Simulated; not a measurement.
With the unnamed program at the LDA level (PAW), AlN in the rock salt structure (Fm-3m) relaxes to a = 4.010 Å. Al has 6 nearest neighbours from 2.01 Å (octahedral); N has 6 nearest neighbours from 2.01 Å (octahedral). Its formation energy from the elements is -151 kJ/mol of atoms, with no fitted shifts.

It is gapped at this level: 4.71 eV (indirect). The valence maximum lies at Γ and the conduction minimum at X (3 equivalent valleys). The electron mass is 0.34, 0.34, 0.59 mₑ (principal values).

An equation-of-state fit gives a bulk modulus of 276 GPa. The relaxed-ion elastic constants in GPa are C11 = 481, C12 = 175, C44 = 326. The elastic constants imply a Debye temperature near 1230 K. Perturbation theory gives ε∞ = 5.04. Letting the ions move raises it to ε0 = 17.7. Born charges are Al +2.95, N -2.95 e. The phonon dispersion is stable (no imaginary branch). Without the LO–TO term the highest mode at Γ lies at 478 cm⁻¹.

This is a known high-pressure phase of the composition, computed here at zero pressure and temperature. The LDA relaxation kept the symmetry of its start. The volume moved by -39 % from the start of the relaxation. The references are the lowest solids computed at this level, not always the standard phases (solids in place of the gases).

Potentials: the earlier of the program's two PAW sets. The files were generated under PBE; for other functionals the program regenerates the frozen cores, and for LDA and PBEsol the local potential too.
